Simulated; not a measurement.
Input file for the program:

Input:
```yaml
crystal:
  lattice:
    - [5.9779665676, 0.0, 0.0]
    - [0.0, 5.9779665676, 0.0]
    - [0.0, 0.0, 8.3949093662]
  atoms:
    - { symbol: Mg, position: [0.0, 0.2483483881, 0.0] }
    - { symbol: Mg, position: [0.7516516119, 0.0, 0.25] }
    - { symbol: Mg, position: [0.0, 0.7516516119, 0.5] }
    - { symbol: Mg, position: [0.2483483881, 0.0, 0.75] }
    - { symbol: Mg, position: [0.2520162849, 0.2520162849, 0.375] }
    - { symbol: Mg, position: [0.7479837151, 0.2520162849, 0.625] }
    - { symbol: Mg, position: [0.7479837151, 0.7479837151, 0.875] }
    - { symbol: Mg, position: [0.2520162849, 0.7479837151, 0.125] }
    - { symbol: Ti, position: [0.2366372697, 0.5, 0.75] }
    - { symbol: Ti, position: [0.5, 0.2366372697, 0.0] }
    - { symbol: Ti, position: [0.7633627303, 0.5, 0.25] }
    - { symbol: Ti, position: [0.5, 0.7633627303, 0.5] }
    - { symbol: O, position: [0.0265896557, 0.262715923, 0.7522491507] }
    - { symbol: O, position: [0.737284077, 0.0265896557, 0.0022491507] }
    - { symbol: O, position: [0.9734103443, 0.737284077, 0.2522491507] }
    - { symbol: O, position: [0.262715923, 0.9734103443, 0.5022491507] }
    - { symbol: O, position: [0.0265896557, 0.737284077, 0.7477508493] }
    - { symbol: O, position: [0.737284077, 0.9734103443, 0.4977508493] }
    - { symbol: O, position: [0.9734103443, 0.262715923, 0.2477508493] }
    - { symbol: O, position: [0.262715923, 0.0265896557, 0.9977508493] }
    - { symbol: O, position: [0.260746312, 0.4830612643, 0.983375801] }
    - { symbol: O, position: [0.5169387357, 0.260746312, 0.233375801] }
    - { symbol: O, position: [0.739253688, 0.5169387357, 0.483375801] }
    - { symbol: O, position: [0.4830612643, 0.739253688, 0.733375801] }
    - { symbol: O, position: [0.260746312, 0.5169387357, 0.516624199] }
    - { symbol: O, position: [0.5169387357, 0.739253688, 0.266624199] }
    - { symbol: O, position: [0.739253688, 0.4830612643, 0.016624199] }
    - { symbol: O, position: [0.4830612643, 0.260746312, 0.766624199] }
kpoints:
  mp_grid: { grid: [5, 5, 4] }
hamiltonian:
  xc: r2scan
  pseudopotentials: { kind: paw }
scf:
  occupations: { method: gaussian, width: 0.01 }
relax:
  f_tol: 0.01
  max_steps: 60
  cell: { stress_tol: 0.03 }
output: { eigenvalues: true }
```

Output (shortened):

```
Pseudopotential: Mg, paw, valence charge 10
Pseudopotential: Ti, paw, valence charge 12
Pseudopotential: O, paw, valence charge 6
Functional definition: r2SCAN
Crystal: 28 atoms, lattice volume = 300.001 Å³
Basis set: ecut = 500 eV, 7635 PW (Γ), exchange–correlation on 180×180×256 points (64 copies of the dense FFT grid, shifted against one another)
Bands: 140, of which v1, the nominal top of the filled ones, is band 112 counted from 1 (111 counted from 0)
Symmetry: 8 space group operations
Space group: P4122 (ITA 91), of the structure as read, at distance tolerance 6.7e-5 Å
k-points: 18 of 100 (time reversal used)
SCF iter   1: F=—  HF=-34572.462116 eV  |F-HF|=—  |Δ(HF+E_count)|=         —  Δρ=1.90e-2  dr2=1.39e0  dr2_τ=1.38e0  ethr=1.77e-3  ⟨swp⟩=6.0  Hψ=8858  notcnv=0  defer=118
preconditioner: auto → Resta (q_TF=auto, 2.599 Å⁻¹)
SCF iter   2: F=—  HF=-34572.980450 eV  |F-HF|=—  |Δ(HF+E_count)|=   5.18e-1  Δρ=8.18e-3  dr2=9.33e-2  dr2_τ=5.37e-2  ethr=6.20e-4  ⟨swp⟩=3.0  Hψ=4530  notcnv=0  defer=366
SCF iter   3: F=—  HF=-34572.976127 eV  |F-HF|=—  |Δ(HF+E_count)|=   4.32e-3  Δρ=3.44e-3  dr2=1.91e-2  dr2_τ=1.62e-3  ethr=4.17e-5  ⟨swp⟩=2.6  Hψ=3509  notcnv=0  defer=366
SCF iter   4: F=—  HF=-34572.976708 eV  |F-HF|=—  |Δ(HF+E_count)|=   5.81e-4  Δρ=1.24e-3  dr2=2.56e-3  dr2_τ=4.64e-4  ethr=8.54e-6  ⟨swp⟩=2.1  Hψ=3133  notcnv=0  defer=366
SCF iter   5: F=—  HF=-34572.976508 eV  |F-HF|=—  |Δ(HF+E_count)|=   2.01e-4  Δρ=2.34e-4  dr2=1.44e-4  dr2_τ=1.79e-5  ethr=1.14e-6  ⟨swp⟩=2.0  Hψ=3185  notcnv=0  defer=366
SCF iter   6: F=—  HF=-34572.976515 eV  |F-HF|=—  |Δ(HF+E_count)|=   7.91e-6  Δρ=1.12e-4  dr2=3.42e-5  dr2_τ=5.24e-6  ethr=6.41e-8  ⟨swp⟩=2.0  Hψ=3440  notcnv=0  defer=366
SCF iter   7: F=—  HF=-34572.976572 eV  |F-HF|=—  |Δ(HF+E_count)|=   5.70e-5  Δρ=2.84e-5  dr2=2.45e-6  dr2_τ=2.19e-7  ethr=1.53e-8  ⟨swp⟩=2.0  Hψ=3640  notcnv=0  defer=366
SCF iter   8: F=—  HF=-34572.976573 eV  |F-HF|=—  |Δ(HF+E_count)|=   1.80e-7  Δρ=8.18e-6  dr2=2.52e-7  dr2_τ=1.52e-8  ethr=1.09e-9  ⟨swp⟩=2.0  Hψ=3184  notcnv=0  defer=366
SCF iter   9: F=-34572.976573 eV  HF=-34572.976573 eV  |F-HF|=5.89e-9  |Δ(HF+E_count)|=   6.73e-9  Δρ=2.10e-6  dr2=1.35e-8  dr2_τ=8.88e-10  ethr=4.46e-11  ⟨swp⟩=11.1  Hψ=11196  notcnv=0
SCF 1 converged in 9 iterations: F = -34572.976573 eV  dr2 = 1.35e-8
relax step   1: F+E_penalty+E_count = -34572.97657255 eV  Δ(F+E_penalty+E_count) = +0.000e0 eV  max|allowed force component| = 7.622e-3 eV/Å  Δτ_max = 0.0000 Å  P = +0.025 GPa  Ω = 300.001 Å³  (9 SCF iters, dr2 threshold 1.00e-7 eV, accepted)
Crystal: 28 atoms, lattice volume = 300.001 Å³
iter 1 solved again at ethr=1.21e-8 eV; its pass at ethr=3.10e-3 eV (dr2=2.72e-5 eV) is discarded
SCF iter   1: F=—  HF=-34572.976513 eV  |F-HF|=—  |Δ(HF+E_count)|=         —  Δρ=2.17e-6  dr2=1.45e-8  dr2_τ=9.94e-10  ethr=1.21e-8  ⟨swp⟩=4.6  Hψ=17808  notcnv=0
preconditioner: auto → Resta (q_TF=auto, 2.599 Å⁻¹)
SCF iter   2: F=—  HF=-34572.976573 eV  |F-HF|=—  |Δ(HF+E_count)|=   5.98e-5  Δρ=1.13e-6  dr2=4.41e-9  dr2_τ=6.11e-10  ethr=6.47e-12  ⟨swp⟩=2.9  Hψ=4918  notcnv=0
SCF iter   3: F=—  HF=-34572.976573 eV  |F-HF|=—  |Δ(HF+E_count)|=  2.47e-10  Δρ=6.55e-7  dr2=1.64e-9  dr2_τ=8.66e-11  ethr=1.97e-12  ⟨swp⟩=1.0  Hψ=2520  notcnv=0
SCF iter   4: F=—  HF=-34572.976573 eV  |F-HF|=—  |Δ(HF+E_count)|=  2.91e-10  Δρ=2.47e-7  dr2=2.36e-10  dr2_τ=1.19e-11  ethr=1.00e-12  ⟨swp⟩=1.1  Hψ=2584  notcnv=0
SCF iter   5: F=-34572.976573 eV  HF=-34572.976573 eV  |F-HF|=7.28e-12  |Δ(HF+E_count)|=  2.18e-11  Δρ=5.57e-8  dr2=1.45e-11  dr2_τ=1.35e-12  ethr=1.00e-12  ⟨swp⟩=4.0  Hψ=7818  notcnv=0
SCF 2 converged in 5 iterations: F = -34572.976573 eV  dr2 = 1.45e-11
relax step   2: F+E_penalty+E_count = -34572.97657256 eV  Δ(F+E_penalty+E_count) = -6.003e-9 eV  max|allowed force component| = 7.611e-3 eV/Å  Δτ_max = 0.0000 Å  P = +0.025 GPa  Ω = 300.001 Å³  stress off target by 2.77e-2 GPa  SCF on the basis re-selected at …
basis re-selected at this cell: Δ(F+E_penalty+E_count) = -6.003e-9 eV, ΔP =  0.000 GPa vs the last step
the relaxation is at rest under the 8 symmetry operations that the run kept from its start: a minimum is not shown …
SCF converged after 5 iterations
Stability not checked: this state was not tested for a lower state beside it, because too few of the mixer's solves of this state at the end of the SCF gave a …
Free energy (F): -34572.976573 eV
Harris-Foulkes:  -34572.976573 eV  (|F-HF|=7.28e-12)
Internal energy: -34572.976573 eV  (E = F + TS)
E sigma→0 (E₀):  -34572.976573 eV
Fermi energy:    8.593951 eV
--- Per-component energies (eV) ---
  E_band       = -3615.980424
  E_kinetic    = 4554.136486
  E_local      = -20961.791510  (includes V_loc(G=0)·N_el)
  E_nonlocal   = 1525.501449
  E_hartree    = 7654.061469
  E_xc         = -1789.381204
  E_vxc        = -2576.759138  (∫ρ·V_xc dr)
  E_paw        = -9144.375999  (= ΣΔE_a)
  E_vpaw       = -1634.689183  (= ΣTr[D̂ρ^β])
  E_aug_tail   = 0.016691  (compensation charges beyond the density's cutoff)
  E_vtau       = 169.481847  (kinetic-family band-sum trace: ∫τ·v_τ [+ j·A + Jᵃ·Aᵃ] dr)
  E_ewald      = -16409.409407
  E_core_change = -1.734548  (= ΣΔE_core)
  E_smearing   =  0.000000  (= −TS)
  E_closure    =  0.000000  (closes the sum)
  Σ components = -34572.976573   (vs F -34572.976573, Δ=0.00e0)
  [band-id]    e_kinetic+e_local+e_nonlocal+2·e_hartree+e_vxc+e_vpaw+e_augmentation_tail+e_vtau = -3615.980420   (vs E_band -3615.980424, Δ=4.13e-6)
--- Forces (eV/Å), atoms counted from 1 ---
  atom   1  Mg     0.00000000     0.00756335     0.00000000
  atom   2  Mg    -0.00756335     0.00000000     0.00000000
  atom   3  Mg     0.00000000    -0.00756335     0.00000000
  atom   4  Mg     0.00756335     0.00000000     0.00000000
  atom   5  Mg     0.00381781     0.00381781     0.00000000
  atom   6  Mg    -0.00381781     0.00381781     0.00000000
  atom   7  Mg    -0.00381781    -0.00381781     0.00000000
  atom   8  Mg     0.00381781    -0.00381781     0.00000000
  atom   9  Ti    -0.00761122     0.00000000     0.00000000
  atom  10  Ti     0.00000000    -0.00761122     0.00000000
  atom  11  Ti     0.00761122     0.00000000     0.00000000
  atom  12  Ti     0.00000000     0.00761122     0.00000000
  atom  13  O     -0.00130124    -0.00393924     0.00044488
  atom  14  O      0.00393924    -0.00130124     0.00044488
  atom  15  O      0.00130124     0.00393924     0.00044488
  atom  16  O     -0.00393924     0.00130124     0.00044488
  atom  17  O     -0.00130124     0.00393924    -0.00044488
  atom  18  O      0.00393924     0.00130124    -0.00044488
  atom  19  O      0.00130124    -0.00393924    -0.00044488
  atom  20  O     -0.00393924    -0.00130124    -0.00044488
  atom  21  O     -0.00644642     0.00369188     0.00238688
  atom  22  O     -0.00369188    -0.00644642     0.00238688
  atom  23  O      0.00644642    -0.00369188     0.00238688
  atom  24  O      0.00369188     0.00644642     0.00238688
  atom  25  O     -0.00644642    -0.00369188    -0.00238688
  atom  26  O     -0.00369188     0.00644642    -0.00238688
  atom  27  O      0.00644642     0.00369188    -0.00238688
  atom  28  O      0.00369188    -0.00644642    -0.00238688
  max |Σ_I F_I| component: 1.73e-17 eV/Å
--- Stress (GPa, compression-positive) ---
        0.027686       0.000000       0.000000
        0.000000       0.027686       0.000000
        0.000000       0.000000       0.018673
  P = ⅓ Tr σ = 0.0247 GPa (0.247 kbar)
--- Band table (eV; the first three rows and the last of 18) ---
  k-point 0: bands = ["-68.1813", "-68.1813", "-68.1813", "-68.1812", "-67.9685", "-67.9670", "-67.9670", "-67.9656", "-51.4652", "-51.4520", "-51.4520", "-51.4388", "-33.3028", "-33.3020", "-33.3020", "-33.3013", "-33.2966", "-33.2956", "-33.2956", …
  k-point 1: bands = ["-68.1813", "-68.1813", "-68.1812", "-68.1812", "-67.9683", "-67.9676", "-67.9665", "-67.9657", "-51.4642", "-51.4570", "-51.4469", "-51.4398", "-33.3027", "-33.3024", "-33.3017", "-33.3014", "-33.2966", "-33.2960", "-33.2952", …
  k-point 2: bands = ["-68.1813", "-68.1813", "-68.1812", "-68.1812", "-67.9680", "-67.9680", "-67.9660", "-67.9660", "-51.4613", "-51.4613", "-51.4426", "-51.4426", "-33.3026", "-33.3026", "-33.3015", "-33.3015", "-33.2964", "-33.2964", "-33.2948", …
  k-point 17: bands = ["-68.1813", "-68.1813", "-68.1812", "-68.1812", "-67.9680", "-67.9680", "-67.9660", "-67.9660", "-51.4613", "-51.4613", "-51.4427", "-51.4427", "-33.3028", "-33.3028", "-33.3015", "-33.3015", "-33.2956", "-33.2956", "-33.2952", …
--- Relaxed structure (1 steps of the walk, 1 accepted, 1 SCFs on fresh bases) ---
  F+E_penalty+E_count = -34572.97657256 eV   max|allowed force component| = 7.611e-3 eV/Å   (the final SCF, on the basis selected at the relaxed cell)
  cell:  # Å, volume = 300.0012 Å³
    - [5.9779665676, 0.0, 0.0]
    - [0.0, 5.9779665676, 0.0]
    - [0.0, 0.0, 8.3949093662]
  atoms:
    - { symbol: Mg, position: [0.0, 0.24834838809999998, 0.0] }
    - { symbol: Mg, position: [0.7516516118999998, 0.0, 0.25] }
    - { symbol: Mg, position: [0.0, 0.7516516118999998, 0.5] }
    - { symbol: Mg, position: [0.24834838809999998, 0.0, 0.75] }
    - { symbol: Mg, position: [0.2520162849, 0.2520162849, 0.375] }
    - { symbol: Mg, position: [0.7479837150999998, 0.2520162849, 0.6249999999999999] }
    - { symbol: Mg, position: [0.7479837150999998, 0.7479837150999998, 0.875] }
    - { symbol: Mg, position: [0.2520162849, 0.7479837150999998, 0.125] }
    - { symbol: Ti, position: [0.23663726969999999, 0.49999999999999994, 0.75] }
    - { symbol: Ti, position: [0.49999999999999994, 0.23663726969999999, 0.0] }
    - { symbol: Ti, position: [0.7633627302999999, 0.49999999999999994, 0.25] }
    - { symbol: Ti, position: [0.49999999999999994, 0.7633627302999999, 0.5] }
    - { symbol: O, position: [0.026589655699999996, 0.262715923, 0.7522491507] }
    - { symbol: O, position: [0.7372840769999999, 0.026589655699999996, 0.0022491507] }
    - { symbol: O, position: [0.9734103442999998, 0.7372840769999999, 0.2522491506999999] }
    - { symbol: O, position: [0.262715923, 0.9734103442999998, 0.5022491507] }
    - { symbol: O, position: [0.026589655699999996, 0.7372840769999999, 0.7477508493] }
    - { symbol: O, position: [0.7372840769999999, 0.9734103442999998, 0.49775084929999996] }
    - { symbol: O, position: [0.9734103442999998, 0.262715923, 0.2477508493] }
    - { symbol: O, position: [0.262715923, 0.026589655699999996, 0.9977508493] }
    - { symbol: O, position: [0.2607463119999999, 0.48306126429999996, 0.9833758009999999] }
    - { symbol: O, position: [0.5169387357, 0.2607463119999999, 0.233375801] }
    - { symbol: O, position: [0.7392536879999999, 0.5169387357, 0.483375801] }
    - { symbol: O, position: [0.48306126429999996, 0.7392536879999999, 0.733375801] }
    - { symbol: O, position: [0.2607463119999999, 0.5169387357, 0.516624199] }
    - { symbol: O, position: [0.5169387357, 0.7392536879999999, 0.266624199] }
    - { symbol: O, position: [0.7392536879999999, 0.48306126429999996, 0.016624199] }
    - { symbol: O, position: [0.48306126429999996, 0.2607463119999999, 0.7666241989999999] }
```

Cost: very roughly 7 core-minutes on shared cores.

Space group P4_122. The first step of the workflow began from a Materials Project structure, measured or hypothetical; the Crystallography Open Database copy checked does not list it. Whether it is the stable phase at ambient conditions was not checked. Symmetry was held in the r²SCAN relaxation; whether a distortion lowers the energy is not shown. The run is not spin-polarised.

Potentials: the later of the program's two PAW sets.

The program is a plane-wave DFT code.
